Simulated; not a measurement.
**Is this Sn₂H₇ stable against decomposition?**

Method: DFT PBE, scalar-relativistic, plane waves, PAW. All cells share a 420 eV cutoff and Γ-centred k meshes spaced at most about 0.3 Å⁻¹ (about 0.25 or finer for metals, 2π included). No spin polarisation.

The zero of energy is the elements' standard structures at the same level (H₂ as a molecule); no fitted shifts are applied. The references include grey tin.

These are static total energies at zero pressure. H stands nearly free of neighbours here, and without spin polarisation the energy of such atoms comes out too high. With hydrogen, zero-point motion can shift formation energies by some tens of meV/atom.

The competitors are the elements and 1 reference phase of this chemical system (from databases or known types: SnH4), relaxed at the same level; other known phases may be missing.

The candidate was reached from: K2Hg7 type (P-3m1).

Space group P-3m1 (No. 164). a = 6.052 Å, b = 6.052 Å, c = 3.110 Å, α = 90.00°, β = 90.00°, γ = 120.00°
```json
{"atom": "Sn", "site": "2d", "symmetry": "3m.", "x": "0.3333", "y": "0.6667", "z": "0.2577"}
{"atom": "H", "site": "6i", "symmetry": ".m.", "x": "0.1648", "y": "0.3296", "z": "0.2084"}
{"atom": "H", "site": "1a", "symmetry": "-3m.", "x": "0.0000", "y": "0.0000", "z": "0.0000"}
```

Task: Where does it stand against these competitors?

Result: Not stable. Its formation energy is 0.602 eV/atom. The lowest competing mixture at this composition is this:

```tsv
phase	space group	source	share of atoms	ΔE_f (eV/atom)
Sn	-	element	0.2222	0.000
H₂ gas	-	element	0.7778	0.000
```

The mixture lies at 0.000 eV/atom, and the candidate lies 0.60 eV/atom above it. The candidate matches no cell in the subsets of the Crystallography Open Database and the Materials Project at hand. Such a cell could exist only far from equilibrium.
